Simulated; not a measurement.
Given:

Starting cell, VN (rock salt):

```xyz
2
Lattice="0.0000 2.0584 2.0584 2.0584 0.0000 2.0584 2.0584 2.0584 0.0000" Properties=species:S:1:pos:R:3 pbc="T T T"
N      0.0000     0.0000     0.0000
V      2.0584     2.0584     2.0584
```

In each cell atom 1 (N, nearest neighbour V at 2.058 Å; its periodic images, 2.9 Å or more away, move with it) moves by s·(-1.000, 0.000, 0.000) (towards the nearest neighbour), the rest being held.

Method: PBE (plane waves to 420 eV, PAW, scalar-relativistic). k mesh 16×16×16 (Γ-centred), Fermi-Dirac smearing 0.05 eV. Energies are smeared free energies. Left out: 2 of 11 points, with atoms too close for the PAW data. With partly filled bands, energies and forces of such displacements shift with the k mesh and the smearing. VN is run without spin polarisation. VN was relaxed with its symmetry unable to fall. The zero of ΔE is the undisplaced structure.

The scan covers s from -0.328 to 0.328 Å in 9 points.

Is the energy the same for equal positive and negative displacements?

Even: the same for both signs. With its periodic images moving along, the atom's site symmetry in this cell is m-3m.

What force acts on the atom along the line at s = -0.328 Å?

3.69 eV/Å.

What is the energy change at s = 0.328 Å?

443 meV/cell.

What is the force constant k = d²E/ds² of this move at s = 0?

5.20 eV/Å².

With two atoms in the cell this is the zone-centre optical mode. What wavenumber follows?

359 cm⁻¹.

(For displaced atoms, the force is minus the slope of the energy, and its curvature is a force constant, which sets phonon frequencies.)
